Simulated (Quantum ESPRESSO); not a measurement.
```yaml
crystal:
  lattice:
    - [4.74692, -2.75587, 0.00000]
    - [4.74692, 2.75587, 0.00000]
    - [-2.11828, 0.00000, 6.23973]
  atoms:
    - { symbol: Li, position: [0.25030, 0.74970, 0.00000] }
    - { symbol: Li, position: [0.74970, 0.25030, 0.00000] }
    - { symbol: H, position: [0.64309, 0.04669, 0.41565] }
    - { symbol: H, position: [0.35691, 0.95331, 0.58435] }
    - { symbol: H, position: [0.95331, 0.35691, 0.58435] }
    - { symbol: H, position: [0.04669, 0.64309, 0.41565] }
    - { symbol: P, position: [0.81046, 0.81046, 0.27439] }
    - { symbol: P, position: [0.18954, 0.18954, 0.72561] }
    - { symbol: O, position: [0.91684, 0.91684, 0.14430] }
    - { symbol: O, position: [0.08316, 0.08316, 0.85570] }
    - { symbol: O, position: [0.64362, 0.64362, 0.15709] }
    - { symbol: O, position: [0.35638, 0.35638, 0.84291] }
```
Geometry: a computed entry of the Materials Project; it was not checked against measured cells. It is LiP(HO)2 in C2/m; whether this form has been observed was not checked. Stability against distortions was not tested. Forces on the atoms reach 0.25 eV/Å at this level.

A lattice sum over point charges, one formal value an element (Li +1, P +5, H -1, O -2), with no Sternheimer factor, costs far less than a self-consistent run. Taken along the main axis of each site's self-consistent tensor, it gives:

```json
[
 {"site": "H (atoms 3, 4, 5, 6)", "V along that axis, point charges (a.u.)": "0.471"},
 {"site": "P (atoms 7, 8)", "V along that axis, point charges (a.u.)": "0.025"},
 {"site": "O1 (atoms 9, 10)", "V along that axis, point charges (a.u.)": "0.385"},
 {"site": "O2 (atoms 11, 12)", "V along that axis, point charges (a.u.)": "0.385"}
]
```

Problem. How do the values of the PAW reconstruction of the field gradient on a scalar-relativistic PBE ground state (a modified build of Quantum ESPRESSO, JTH datasets) compare?

Solution. 
```json
[
 {"site": "H", "Vzz, PAW (a.u.)": "0.161", "PAW over point charges": "0.3"},
 {"site": "P", "Vzz, PAW (a.u.)": "0.075", "PAW over point charges": "3.0"},
 {"site": "O1", "Vzz, PAW (a.u.)": "0.824", "PAW over point charges": "2.1"},
 {"site": "O2", "Vzz, PAW (a.u.)": "0.831", "PAW over point charges": "2.2"}
]
```
  Cores are frozen. Against all-electron runs on small test molecules, this scheme's |Vzz| missed by −3 to +1 % on H, −2 to +6 % on O. P had no test against all-electron runs.
